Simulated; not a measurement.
The calculation used DFT PBE+D3(BJ), scalar-relativistic, plane waves, PAW. Settings: cutoff 420 eV, Γ-centred meshes spaced at most about 0.3 Å⁻¹ (2π included), Gaussian smearing. No spin polarisation.

All energies are static (0 K, no zero-point motion).

Two forms of ScSF were relaxed alike.

1.

```xyz
3
Lattice="3.6858 0.0000 0.0000 -1.8429 3.1920 0.0000 0.0000 0.0000 3.6107" Properties=species:S:1:pos:R:3 pbc="T T T"
Sc    1.8429    1.0640    1.8053
S     0.0000    2.1280    0.0000
F     0.0000    0.0000    1.8053
```

2.

```xyz
3
Lattice="1.8363 1.0602 4.1206 -1.8363 1.0602 4.1206 0.0000 -2.1204 4.1206" Properties=species:S:1:pos:R:3 pbc="T T T"
Sc    0.0000    0.0000    2.5401
S     0.0000    0.0000   12.2240
F     0.0000    0.0000    6.0888
```

Task: Which is lower in energy, and by how much?

Result: Cell 2 is lower, by 22 meV/atom. Cell 1 has space group P-6m2 (No. 187), 14.2 Å³/atom and a gap of 1.09 eV on its mesh; cell 2 has space group R3m (No. 160), 16.0 Å³/atom and a gap of 2.55 eV. Counting F or S atoms around Sc (for each partner element, those within 1.25 times its shortest distance or 1.15 times the sum of covalent radii, where it is the nearest in units of that sum or under 1.3), cell 1 has Sc 9 and cell 2 has Sc 7. The lower one is the more open, so pressure narrows the difference. In cell 1, around Sc lie 3 F at 2.13 Å and 6 S at 2.79 Å; around S lie 6 Sc at 2.79 Å and 6 F at 2.79 Å; around F lie 3 Sc at 2.13 Å and 6 S at 2.79 Å. In cell 2, around Sc lie 3 F at 2.20 Å and 4 S at 2.56–2.68 Å; S has 4 Sc at 2.56–2.68 Å and 6 F at 2.92–2.99 Å; around F lie 3 Sc at 2.20 Å and 6 S at 2.92–2.99 Å. Both come from invented guesses. Shaken at random and relaxed again, cell 1 came back. Shaken at random and relaxed again, cell 2 came back. Checks on cell 1: no imaginary mode on a 2×2×2 q mesh. Checks on cell 2: phonons real on a 2×2×2 q mesh, imaginary between its points (to 11i cm⁻¹, which can come from the interpolation).

Kohn–Sham gaps at this level usually fall short of measured ones.
